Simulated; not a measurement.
**Question.** CsSbF6 in space group R-3 (No. 148; Cs on 3b, Sb on 3a, F on 18f) is relaxed with r²SCAN (plane waves, PAW). What lattice parameters of the conventional cell result?

**Answer.** a = 7.875 Å, c = 8.090 Å.

**Question.** Give the free coordinates with the occupied sites.

**Answer.** In one choice of origin and axes:

```
atom  site  symmetry       x       y       z
----  ----  --------  ------  ------  ------
Cs      3b       -3.  0.0000  0.0000  0.5000
Sb      3a       -3.  0.0000  0.0000  0.0000
F      18f         1  0.0502  0.2151  0.1376
```

**Question.** Is it a metal or does it have a gap at this level?

**Answer.** A gap of 6.39 eV, indirect.

The workflow started from a Materials Project entry (that database holds measured and hypothetical structures alike); the Crystallography Open Database files this formula in space group No. 148, but the cells were not matched. Its standing as an ambient phase is unchecked. The r²SCAN relaxation kept the symmetry of its start; whether a distortion lowers the energy is not shown. Scalar-relativistic: spin–orbit coupling is off unless named, which matters more the heavier the elements.

Potentials: the later of the program's two PAW sets.
